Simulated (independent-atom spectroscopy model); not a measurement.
Angle-resolved photoemission from 6.1 nm MoSe₂ on SrTiO₃

Calculated: angle-resolved photoelectron peak ratio of a uniform film on a substrate, with effective attenuation lengths from TPP-2M inelastic mean free paths (nominal band gaps) corrected for elastic scattering by the single-scattering albedo, Dirac-Hartree-Slater cross sections, magic-angle geometry in the dipole approximation. Angles are from the surface normal. Film MoSe₂ (6.35 g/cm³) on SrTiO₃ (5.12 g/cm³), photon energy 1253.6 eV, peaks Mo 3d5/2 (film) and O 1s (substrate).

Attenuation lengths: 1.61 nm for the film peak in the film, 1.21 nm for the substrate peak in the film and 1.25 nm in the substrate.

The ratio is R = R∞·[1 − exp(−d/(L_f cos θ))]/exp(−d/(L_s cos θ)), with L_f and L_s the first two lengths and R∞ = 0.7684 the ratio of the bulk signals, which holds the third.

```
emission angle (°)  film/substrate ratio
                 0                   117
                10                   127
                20                   163
                30                   259
```
